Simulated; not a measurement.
Q: Monolayer Si (buckled pentagonal (penta-graphene)-type, P-42_1m in the vacuum cell, 6 atoms) is relaxed with DFT-PBE with PAW potentials. What in-plane lattice and thickness result?

A: a = 5.586 Å; 1.93 Å between the outermost nuclei.

Electronic character: borderline between metal and semiconductor (classed as a metal, though the 12 × 12 k-mesh shows a gap of 0.09 eV). Work function: 4.79 eV. Highest zone-centre frequency: 512 cm⁻¹. Dynamical stability at Γ: unstable, down to 91i cm⁻¹.

The layer was typed in or built on a layer type; whether it exists free-standing was not checked. Symmetry was held in the PBE relaxation. As the layer was treated as a metal, phonon frequencies hold no LO–TO term and depend on the k-mesh and smearing (Fermi–Dirac, 0.1 eV here).

Potentials: the later of the program's two PAW sets.
